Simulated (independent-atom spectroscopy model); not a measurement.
Model calculation of the refractive index n = 1 − δ + i β from Henke atomic scattering factors, independent atoms; the tables cover 30 eV to 30 keV.

The intended calculation: Li₃Co₂Si₂O₈, density 3.088 g/cm³, photon energy 8047.8 eV.

Question: This was typed. What does the program do?

```yaml
formula: Li3Co2Si2O8
density: 3.088   # g/cm3
photon_energy: 45000   # eV
```

Answer: It refuses the input: photon energy outside the tables. The typed 45000 eV is above 30 keV. The sound input gives δ = 9.268e-06 and β = 4.933e-07.
